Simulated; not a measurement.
A run. Input:

Input:
```yaml
crystal:
  lattice:
    - [4.2034646408, 0.0, 0.0]
    - [0.0, 4.2034646408, 0.0]
    - [0.0, 0.0, 5.3933228976]
  atoms:
    - { symbol: N, position: [0.9080600873, 0.9080600873, 0.0] }
    - { symbol: N, position: [0.0919399127, 0.0919399127, 0.0] }
    - { symbol: N, position: [0.5919399127, 0.4080600873, 0.5] }
    - { symbol: N, position: [0.4080600873, 0.5919399127, 0.5] }
kpoints:
  mp_grid: { grid: [7, 7, 5] }
  band_path:
    path:
      - [[0.0, 0.0, 0.0], [0.0, 0.5, 0.0], [0.5, 0.5, 0.0], [0.0, 0.0, 0.0], [0.0, 0.0, 0.5], [0.0, 0.5, 0.5], [0.5, 0.5, 0.5], [0.0, 0.0, 0.5]]  # Γ-X-M-Γ-Z-R-A-Z
      - [[0.0, 0.5, 0.0], [0.0, 0.5, 0.5]]  # X-R
      - [[0.5, 0.5, 0.0], [0.5, 0.5, 0.5]]  # M-A
      - [VBM, CBM]
    npoints: 12
hamiltonian:
  xc: r2scan
  pseudopotentials: { kind: paw }
scf:
  n_extra_bands: 8
  convergence: { dr2_threshold: 0.0000000001 }
  occupations: { method: fixed }
checkpoint: { write: static.run }
output:
  forces: true
  stress: true
  eigenvalues: true
  cutoff_correction: 700 eV
  dos:
    e_range: [-15.0, 12.0]
    de: 0.05
    nscf_kmesh: { grid: [10, 10, 8] }
    projected: { site_lists: { cell: [N] } }
```

Output (shortened):

```
Pseudopotential: N, paw, valence charge 5
Functional definition: r2SCAN
Crystal: 4 atoms, lattice volume = 95.295 Å³
Basis set: ecut = 500 eV, 2419 PW (Γ), exchange–correlation on 128×128×160 points (64 copies of the dense FFT grid, shifted against one another)
Bands: 18, of which v1, the nominal top of the filled ones, is band 10 counted from 1 (9 counted from 0)
Symmetry: 16 space group operations
Space group: P42/mnm (ITA 136), of the structure as read, at distance tolerance 4.6e-5 Å
k-points: 30 of 245
SCF iter   1: F=—  HF=-1539.265954 eV  |F-HF|=—  |Δ(HF+E_count)|=         —  Δρ=8.12e-3  dr2=3.33e-2  dr2_τ=8.95e-1  ethr=1.77e-3  ⟨swp⟩=4.0  Hψ=2317  notcnv=0  defer=120
preconditioner: auto → none
SCF iter   2: F=—  HF=-1539.304683 eV  |F-HF|=—  |Δ(HF+E_count)|=   3.87e-2  Δρ=3.45e-3  dr2=3.85e-3  dr2_τ=8.64e-4  ethr=1.67e-4  ⟨swp⟩=2.0  Hψ=1107  notcnv=0  defer=158
SCF iter   3: F=—  HF=-1539.308815 eV  |F-HF|=—  |Δ(HF+E_count)|=   4.13e-3  Δρ=7.78e-4  dr2=1.84e-4  dr2_τ=4.11e-5  ethr=1.93e-5  ⟨swp⟩=2.0  Hψ=732  notcnv=0  defer=176
SCF iter   4: F=—  HF=-1539.309022 eV  |F-HF|=—  |Δ(HF+E_count)|=   2.07e-4  Δρ=9.79e-5  dr2=3.53e-6  dr2_τ=1.60e-6  ethr=9.21e-7  ⟨swp⟩=2.0  Hψ=719  notcnv=0  defer=180
SCF iter   5: F=—  HF=-1539.309030 eV  |F-HF|=—  |Δ(HF+E_count)|=   7.87e-6  Δρ=1.12e-5  dr2=3.46e-8  dr2_τ=5.06e-9  ethr=1.77e-8  ⟨swp⟩=2.0  Hψ=668  notcnv=0  defer=119
SCF iter   6: F=—  HF=-1539.309030 eV  |F-HF|=—  |Δ(HF+E_count)|=   1.65e-7  Δρ=1.06e-6  dr2=2.98e-10  dr2_τ=1.48e-10  ethr=1.73e-10  ⟨swp⟩=2.0  Hψ=732  notcnv=0  defer=112
SCF iter   7: F=-1539.309030 eV  HF=-1539.309030 eV  |F-HF|=3.34e-11  |Δ(HF+E_count)|=  1.16e-10  Δρ=1.28e-7  dr2=8.40e-12  dr2_τ=1.42e-12  ethr=1.00e-12  ⟨swp⟩=11.9  Hψ=3149  notcnv=0
SCF 1 converged in 7 iterations: F = -1539.309030 eV  dr2 = 8.40e-12
NSCF: frozen V_eff on 40 k-points
NSCF: frozen V_eff on 40 k-points
NSCF: frozen V_eff on 40 k-points
NSCF: frozen V_eff on 40 k-points
NSCF: frozen V_eff on 4 k-points
NSCF: frozen V_eff on 10 k-points
NSCF: frozen V_eff on 10 k-points
NSCF: frozen V_eff on 10 k-points
NSCF: frozen V_eff on 5 k-points
NSCF: frozen V_eff on 124 k-points
NSCF: frozen V_eff on 105 k-points
SCF converged after 7 iterations
Free energy (F): -1539.309030 eV
Harris-Foulkes:  -1539.309030 eV  (|F-HF|=3.34e-11)
Internal energy: -1539.309030 eV  (E = F + TS)
E sigma→0 (E₀):  -1539.309030 eV
Estimated correction to a cutoff of 700 eV: -0.014372 eV
Fermi energy:    -6.406921 eV
--- Per-component energies (eV) ---
  E_band       = -232.330109
  E_kinetic    = 502.746274
  E_local      = -1529.854588  (includes V_loc(G=0)·N_el)
  E_nonlocal   = 190.410831
  E_hartree    = 493.649174
  E_xc         = -227.326509
  E_vxc        = -326.937006  (∫ρ·V_xc dr)
  E_paw        = -515.948613  (= ΣΔE_a)
  E_vpaw       = -78.988148  (= ΣTr[D̂ρ^β])
  E_aug_tail   = 0.000070  (compensation charges beyond the density's cutoff)
  E_vtau       = 22.994068  (kinetic-family band-sum trace: ∫τ·v_τ [+ j·A + Jᵃ·Aᵃ] dr)
  E_ewald      = -452.867410
  E_core_change = -0.118258  (= ΣΔE_core)
  E_smearing   =  0.000000  (= −TS)
  E_closure    =  0.000000  (closes the sum)
  Σ components = -1539.309030   (vs F -1539.309030, Δ=0.00e0)
  [band-id]    e_kinetic+e_local+e_nonlocal+2·e_hartree+e_vxc+e_vpaw+e_augmentation_tail+e_vtau = -232.330152   (vs E_band -232.330109, Δ=-4.34e-5)
--- Forces (eV/Å), atoms counted from 1 ---
  atom   1  N     -0.00094128    -0.00094128     0.00000000
  atom   2  N      0.00094128     0.00094128     0.00000000
  atom   3  N      0.00094128    -0.00094128     0.00000000
  atom   4  N     -0.00094128     0.00094128     0.00000000
  max |Σ_I F_I| component: 6.94e-17 eV/Å
--- Stress (GPa, compression-positive) ---
        0.003265       0.000000       0.000000
        0.000000       0.003265       0.000000
        0.000000       0.000000      -0.006205
  P = ⅓ Tr σ = 0.0001 GPa (0.001 kbar)
--- Band table (eV; the first three rows and the last of 30) ---
  k-point 0: bands = ["-25.6003", "-25.5498", "-9.9799", "-9.9799", "-8.1857", "-7.7221", "-7.7221", "-7.6268", "-7.2108", "-6.5221", "1.5045", "2.3773", "2.6707", "2.6707", "5.5329", "7.8193", "8.7785", "12.3574"]
  k-point 1: bands = ["-25.5954", "-25.5546", "-9.9776", "-9.9776", "-8.1656", "-7.7641", "-7.7253", "-7.7253", "-7.0611", "-6.5547", "1.5801", "2.2851", "2.6648", "2.6648", "5.6900", "7.4559", "9.2378", "12.4529"]
  k-point 2: bands = ["-25.5828", "-25.5672", "-9.9739", "-9.9739", "-8.0951", "-7.9583", "-7.7307", "-7.7307", "-6.8346", "-6.6577", "1.7850", "2.0536", "2.6552", "2.6552", "6.1342", "6.7796", "10.3964", "12.1793"]
  k-point 29: bands = ["-25.5588", "-25.5581", "-10.2655", "-10.2597", "-8.0594", "-8.0185", "-7.8670", "-7.8393", "-6.4151", "-6.4069", "2.2814", "2.2876", "3.0940", "3.1221", "7.1698", "7.4507", "9.1781", "9.2786"]
```

Cost: about 40 core-seconds (a rough figure) on shared cores.

Space group P4_2/mnm. The workflow started from a Materials Project entry (that database holds measured and hypothetical structures alike); the Crystallography Open Database copy checked does not list it. It is not the usual solid phase (space group No. 205). The cell was relaxed with r²SCAN under the symmetry of its start; its stability against distortions is not shown here. The substance is a gas or liquid at ambient conditions. A crystal of weakly bound molecules computed without a dispersion correction: the cell and the soft elastic constants depend strongly on that.

Potentials: the later of the program's two PAW sets.

The program is a plane-wave DFT code.
